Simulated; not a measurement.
GaSe:
```
GaSe
1.0
    3.71099     0.00000     0.00000
   -1.85549     3.21381     0.00000
    0.00000     0.00000    15.73941
Ga Se
4 4
Direct
  0.33333   0.66667   0.17363
  0.66667   0.33333   0.67363
  0.66667   0.33333   0.82637
  0.33333   0.66667   0.32637
  0.33333   0.66667   0.59974
  0.66667   0.33333   0.09974
  0.66667   0.33333   0.40026
  0.33333   0.66667   0.90026
```

Relaxed with LDA.

Give charges and volumes of the independent atoms from Bader basins, DFT-LDA with PAW potentials.



| atom | Bader charge (e) | Bader volume (Å³) |
|---|---|---|
| Ga1 | +0.62 | 17.2 |
| Se5 | -0.62 | 29.7 |

Space group P6_3/mmc. The LDA relaxation kept the symmetry of its start. A crystal of weakly bound layers computed without a dispersion correction: the cell and the soft elastic constants depend strongly on that.

Potentials: the later of the program's two PAW sets.
